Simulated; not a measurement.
## AgTe$_{2}$Pd, relaxation

The command:

```bash
dft run input.yaml --threads 2 --pin off --max-ram 3584MiB --backend cpu --events-out ev --progress --plain --runs-dir out
```

input.yaml:

```yaml
crystal:
  lattice:
    - [5.013559, 0.0, 0.0]
    - [0.0, 4.323755, 0.0]
    - [0.005078, 0.0, 7.276706]
  atoms:
    - { symbol: Pd, position: [0.0, 0.0, 0.0] }
    - { symbol: Pd, position: [0.0, 0.0, 0.5] }
    - { symbol: Ag, position: [0.5, 0.5, 0.0] }
    - { symbol: Ag, position: [0.5, 0.5, 0.5] }
    - { symbol: Te, position: [0.6277, 0.0, 0.2509] }
    - { symbol: Te, position: [0.3723, 0.0, 0.7491] }
    - { symbol: Te, position: [0.1089, 0.5, 0.2582] }
    - { symbol: Te, position: [0.8911, 0.5, 0.7418] }
  symmetry: { tolerance: 0.0003 }
kpoints:
  mp_grid: { grid: [4, 5, 3], shift: [0, 0, 0] }
magnetization:
  spin_polarized: false
scf:
  occupations: { method: fermi_dirac }
  lower_state_search: "off"
hamiltonian:
  pseudopotentials: { kind: paw }
  xc: r2scan
basis:
  ecutwfc: 500
  fft_grid_basis: typed
relax:
  max_steps: 80
  cell: { p_target: 5.0 }
  f_tol: 0.03
output:
  forces: true
  stress: true
  eigenvalues: true
  bader: false
  populations: true
  elf: true
  write_potential: true
  volumetric_format: npy
  dos:
    e_range: [-12, 8]
    de: 0.05
    projected: { site_lists: { Ag: [Ag], Pd: [Pd], Te: [Te] } }
  write_density: true
checkpoint:
  read: saved_state
```

Origin of the cell: a known structure type with other elements, at an estimated volume, so it need not be a known compound.

The smearing width isn't typed, so it takes its default of 0.1 eV.

The saved state is a converged single point of the same cell.

Steps («new basis» is an SCF on plane waves selected anew at the same cell):

| step | ΔH (meV/atom) | max force component (eV/Å) | P (GPa) | volume (Å³) | SCF iterations | step was |
| --- | --- | --- | --- | --- | --- | --- |
| 1 | 0.0 | 0.685 | 17.92 | 157.74 | 8 | accepted |
| 2 | -77.8 | 0.208 | 2.57 | 178.65 | 10 | accepted |
| 3 | -90.3 | 0.112 | 4.42 | 176.27 | 8 | accepted |
| 4 | -104.2 | 0.227 | 6.48 | 174.65 | 8 | accepted |
| 5 | -122.8 | 0.265 | 6.54 | 175.60 | 8 | accepted |
| 6 | -147.3 | 0.307 | 6.64 | 176.29 | 8 | accepted |
| 7 | -182.4 | 0.087 | 5.57 | 177.77 | 8 | accepted |
| 8 | -214.1 | 0.208 | 6.06 | 176.48 | 6 | accepted |
| 9 | -242.1 | 0.064 | 5.32 | 175.58 | 7 | accepted |
| 10 | -249.8 | 0.176 | 5.42 | 173.69 | 6 | accepted |
| 11 | -251.1 | 0.033 | 5.67 | 174.42 | 6 | accepted |
| 12 | -252.0 | 0.054 | 4.90 | 175.17 | 6 | accepted |
| 13 | -252.1 | 0.008 | 4.97 | 175.05 | 5 | accepted |
| 14 | -280.5 | 0.011 | 6.78 | 175.05 | 8 | new basis |
| 15 | -298.0 | 0.026 | 6.20 | 176.07 | 6 | accepted |
| 16 | -310.5 | 0.041 | 5.46 | 177.34 | 6 | accepted |
| 17 | -313.7 | 0.077 | 5.27 | 177.71 | 6 | accepted |
| 18 | -313.7 | 0.021 | 4.62 | 178.84 | 5 | accepted |
| 19 | -313.9 | 0.002 | 5.02 | 178.13 | 5 | accepted |
| 20 | -314.5 | 0.002 | 5.02 | 178.13 | 7 | new basis |
| 21 | -314.5 | 0.000 | 5.00 | 178.17 | 5 | accepted |
| 22 | -314.5 | 0.000 | 5.00 | 178.17 | 5 | new basis |

Before:

Space group P2/m (No. 10); the run's cell has a = 5.014 Å, b = 4.324 Å, c = 7.277 Å, α = 90.00°, β = 89.96°, γ = 90.00°. Shortest distances: Pd–Te 2.60 Å, Ag–Te 2.64 Å, Te–Te 3.24 Å, Ag–Pd 3.31 Å.

After:

Space group Pmma (No. 51); the run's cell has a = 7.460 Å, b = 4.189 Å, c = 5.702 Å, α = 90.00°, β = 90.00°, γ = 90.00°. Shortest distances: Pd–Te 2.74 Å, Ag–Ag 2.85 Å, Pd–Pd 2.85 Å, Ag–Te 2.89 Å.

```xyz
8
Lattice="7.4595 0.0000 -0.0035 0.0000 4.1889 0.0000 0.0025 0.0000 5.7019" Properties=species:S:1:pos:R:3 pbc="T T T"
Pd    0.0000    0.0000    0.0000
Pd    0.0012    0.0000    2.8510
Ag    3.7298    2.0945   -0.0018
Ag    3.7310    2.0945    2.8492
Te    5.1212    0.0000    1.4230
Te    2.3408    0.0000    4.2754
Te    1.1042    2.0945    1.4250
Te    6.3577    2.0945    4.2734
```

```yaml
Enthalpy_lowered_by: 314.5 meV/atom
Volume_change: 12.95 %
Final_pressure: 5.00 GPa
Relaxation_steps_listed: 22
Gap_on_the_mesh: none (metal)
```

Caveats: no dispersion correction, so spacings can come out too large where layers or molecules are weakly bound; no spin-orbit coupling, though heavy elements are present; the k mesh is coarse if the cell is a metal; the relaxation held the start's symmetry, so the end may be a saddle point.

Time: 9.3 min on 2 threads of Arm Neoverse V1, on a shared host, peak memory 1 GiB, from a saved density.
